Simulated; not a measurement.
# Property card for TiGe

TiGe:
```cif
data_Ge4Ti4
_chemical_formula_sum 'Ti4 Ge4'
_space_group_name_H-M_alt 'P 1'
_space_group_IT_number 1
_cell_length_a 3.56419
_cell_length_b 3.56419
_cell_length_c 12.85405
_cell_angle_alpha 90.000
_cell_angle_beta 90.000
_cell_angle_gamma 120.000
loop_
_space_group_symop_operation_xyz
  'x, y, z'
loop_
_atom_site_label
_atom_site_type_symbol
_atom_site_fract_x
_atom_site_fract_y
_atom_site_fract_z
_atom_site_occupancy
Ti1 Ti 0.33333 0.66667 0.12043 1
Ti2 Ti 0.66667 0.33333 0.62043 1
Ti3 Ti 0.66667 0.33333 0.87957 1
Ti4 Ti 0.33333 0.66667 0.37957 1
Ge1 Ge 0.00000 0.00000 0.00000 1
Ge2 Ge 0.00000 0.00000 0.50000 1
Ge3 Ge 0.33333 0.66667 0.75000 1
Ge4 Ge 0.66667 0.33333 0.25000 1
```

Space group P6_3/mmc (No. 194); conventional cell a = 3.564 Å, b = 3.564 Å, c = 12.854 Å, α = 90.00°, β = 90.00°, γ = 120.00°.

Method: PBE (plane waves, PAW). Structure relaxed to zero pressure with the same functional. Other levels are named where they apply.

**Cell and energy**

* **Volume per atom**: 17.68 Å³
* **Density**: 5.66 g/cm³
* **Formation energy from the elements (no fitted shifts)**: -0.46 eV/atom

**Electronic structure**

Electronic character: metallic (no gap)
Density of states at the Fermi level: 0.38 states/eV per atom (mean over ±0.08 eV)

**Mechanics**

- Bulk modulus (Birch–Murnaghan fit): 104 GPa
- Pressure derivative B′: 4.2

A made-up cell: these elements were put on the sites of a structure type; neither database checked (COD, Materials Project) lists it. Whether it is the stable phase at ambient conditions was not checked. Symmetry was held in the PBE relaxation; whether a distortion lowers the energy is not shown. The run is not spin-polarised. The references are the lowest solids computed at this level, not always the standard phases. Spin–orbit coupling is left out wherever it is not named.

Potentials: the later of the program's two PAW sets.
